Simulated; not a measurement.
**LuSbO4 — Sb-123 NMR of the central transition**

Cell: a computed structure from the Materials Project (it need not be an observed phase), taken as it stands.

Space group P2_1/c (No. 14); a = 7.5044, b = 5.2377, c = 7.3849 Å, β = 98.41°.

```
site  Wyckoff  site symmetry       x       y       z
  Lu       4e              1  0.6450  0.2727  0.8826
  Sb       4e              1  0.1644  0.2328  0.3095
  O9       4e              1  0.9299  0.0950  0.8104
 O11       4e              1  0.8272  0.6093  0.9365
 O17       4e              1  0.3914  0.0285  0.3228
 O21       4e              1  0.6807  0.4787  0.6140
```

One atom of each set is listed.

Method: Kohn–Sham DFT, PBE, plane waves and PAW, scalar-relativistic, 420 eV cutoff, Γ-centred 3×4×3 k-points, Fermi–Dirac smearing 0.02 eV.

Sb-123 has I = 7/2 and Q = -692.0 mb (Pyykkö 2018); at 23.5 T its Larmor frequency is ν₀ = 130.5 MHz (from the bare nuclear moment; shielding lowers the observed one by a per cent or two). Only the quadrupole interaction is simulated: positions count from each site's isotropic chemical shift, and shift anisotropy, dipolar and J coupling are left out.

Q: Simulate the second-order pattern (static powder, Gaussian broadening 60 kHz) of site Sb (6 O at 1.94–2.01 Å).

A: The calculation gives C_Q = -99.7 MHz and η = 0.48, so ν_Q = 7.12 MHz and the centre of gravity lies at -1603 ppm (-209 kHz).

| offset (kHz) | height |
| --- | --- |
| -1039.1 | 0 |
| -969.1 | 15 |
| -899.1 | 41 |
| -829.1 | 44 |
| -759.1 | 47 |
| -689.1 | 50 |
| -619.1 | 54 |
| -549.1 | 59 |
| -479.1 | 66 |
| -409.1 | 79 |
| -339.1 | 100 |
| -269.1 | 84 |
| -199.1 | 73 |
| -129.1 | 69 |
| -59.1 | 68 |
| 10.9 | 66 |
| 80.9 | 59 |
| 150.9 | 68 |
| 220.9 | 98 |
| 290.9 | 71 |
| 360.9 | 46 |
| 430.9 | 39 |
| 500.9 | 14 |
| 570.9 | 0 |

At this cell the PBE pressure is 10 GPa, so with PBE the cell would grow if it were relaxed. The entry's cell may itself be off. Without spin–orbit coupling (the program notes it for Sb) the gradients can shift by some per cent, and by up to a factor of two, as the program warns. With these PAW files V_zz is typically within 2 to 3 % of all-electron values, but misses above 10 % occur on Sb.

The run took 48 s of wall time (48 s of CPU time) and 0.99 GiB at its peak, on 1 thread of Intel Xeon 6975P-C (Granite Rapids) (x86_64; 32 cores open to the job, memory cap 2.5 GiB, no GPU), a shared host with a load of 0.6 a core.
